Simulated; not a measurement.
Relaxed-ion elastic tensor of KNbO$_{3}$ (cubic perovskite, space group No. 221) in GPa (Voigt order), DFT-LDA with PAW potentials; density 4.84 g/cm³, 12.36 Å³ per atom.

```json
[
 {"": "1", "1": "453", "2": "81.3", "3": "81.3", "4": "0.0", "5": "0.0", "6": "0.0"},
 {"": "2", "1": "81.3", "2": "453", "3": "81.3", "4": "0.0", "5": "0.0", "6": "0.0"},
 {"": "3", "1": "81.3", "2": "81.3", "3": "453", "4": "0.0", "5": "0.0", "6": "0.0"},
 {"": "4", "1": "0.0", "2": "0.0", "3": "0.0", "4": "95.7", "5": "0.0", "6": "0.0"},
 {"": "5", "1": "0.0", "2": "0.0", "3": "0.0", "4": "0.0", "5": "95.7", "6": "0.0"},
 {"": "6", "1": "0.0", "2": "0.0", "3": "0.0", "4": "0.0", "5": "0.0", "6": "95.7"}
]
```

Is the crystal mechanically stable?

Yes: the smallest eigenvalue of C is 95.7 GPa.

Work out the Voigt, Reuss and Hill averages.

K_V = 205, K_R = 205, K_H = 205; G_V = 132, G_R = 119, G_H = 125 GPa.

Give Young's modulus, Poisson's ratio, Pugh's ratio and the universal anisotropy index.

E = 9KG/(3K + G) = 312 GPa; ν = 0.25; K/G = 1.64 (brittle by the Pugh limit of 1.75); A_U = 5G_V/G_R + K_V/K_R − 6 = 0.55.

Estimate the sound speeds and the Debye temperature.

v_l = √((K + 4G/3)/ρ) = 8770 m/s, v_t = √(G/ρ) = 5090 m/s, mean 5650 m/s; Θ = (h/k)(3n/4πV)^(1/3) v_m = 727 K.

Give the Zener ratio and Young's modulus along [100], [110] and [111].

A = 2C44/(C11 − C12) = 0.51; 1/E = S11 − 2(S11 − S12 − S44/2)Γ with Γ = 0, 1/4, 1/3 gives 429, 278, 248 GPa.

Space group Pm-3m (cubic perovskite). This is a known high-temperature phase of the composition, computed here at zero pressure and temperature. The LDA relaxation kept the symmetry of its start. At this level the phase is dynamically unstable (imaginary phonons). The run is not spin-polarised.

Potentials: the later of the program's two PAW sets.
